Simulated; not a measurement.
This cell of MgTl (CsCl type) is off equilibrium:

```yaml
crystal:
  lattice:
    - [7.38520, 0.00000, 0.00000]
    - [3.69260, 3.69260, 0.00000]
    - [3.69260, 0.00000, 3.69260]
  atoms:
    - { symbol: Mg, position: [0.00000, 0.00000, 0.00000] }
    - { symbol: Mg, position: [0.50000, 0.00000, 0.00000] }
    - { symbol: Tl, position: [0.73781, 0.50000, 0.52437] }
    - { symbol: Tl, position: [0.26219, 0.50000, 0.47563] }
```

Calculation: PBE (plane waves to 420 eV, PAW, scalar-relativistic). k mesh 13×13×13 (Γ-centred), Fermi-Dirac smearing 0.05 eV. Compression counts positive. With partly filled bands, energies and forces of such displacements shift with the k mesh and the smearing. MgTl was relaxed with its symmetry unable to fall. Spin-orbit coupling is left out, though Tl is heavy.

Question: What forces act on the atoms (eV/Å, Cartesian)?

Answer: 
```
atom     Fx     Fy      Fz
----  -----  -----  ------
Mg1   0.000  0.000   0.000
Mg2   0.000  0.000   0.000
Tl3   0.000  0.000  -0.220
Tl4   0.000  0.000   0.220
```

(A displaced cell: forces are minus the slopes of the energy, force constants its curvatures, and phonons follow from these.)
